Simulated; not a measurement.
## Is this Ti4H stable against decomposition?

Theory: DFT PBE, scalar-relativistic, plane waves, PAW. Settings: cutoff 420 eV, Γ-centred meshes spaced at most about 0.3 Å⁻¹, and about 0.25 Å⁻¹ or finer for metals (2π included), Gaussian smearing. No spin polarisation.

Formation energies are uncorrected and refer to the elements' standard structures at the same level (H₂ as a molecule).

Temperature and zero-point effects are left out. With hydrogen, zero-point motion can shift formation energies by some tens of meV/atom.

The competitors are the elements and 5 reference phases of this chemical system (from databases or known types: Ti2H3, Ti4H5, Ti4H7, TiH, TiH2), relaxed at the same level; other known phases may be missing.

The candidate was reached from: SnF4 type (I4/mmm).

```
Ti H
1.0
    -2.06915    2.06915    4.14318
     2.06915   -2.06915    4.14318
     2.06915    2.06915   -4.14318
Ti H
4 1
Direct
  0.25088 0.25088 0.00000
  0.74912 0.74912 0.00000
  0.50000 0.00000 0.50000
  0.00000 0.50000 0.50000
  0.00000 0.00000 0.00000
```

**Question.** Is it stable, and against what?

**Answer.** Not stable. Its formation energy is -0.086 eV/atom. The lowest competing mixture at this composition is this:

```tsv
phase	space group	source	share of atoms	ΔE_f (eV/atom)
Ti	-	element	0.7000	-0.0055
TiH2	I4/mmm (No. 139)	Materials Project	0.3000	-0.494
```

The lowest database cell of Ti (-0.0055) lies slightly below the reference, hence the non-zero entry.

The mixture lies at -0.152 eV/atom, and the candidate lies 66 meV/atom above it. The candidate matches no cell in the subsets of the Crystallography Open Database and the Materials Project at hand. It is metastable at best. Checks: no imaginary mode at Γ (other wave vectors untested).
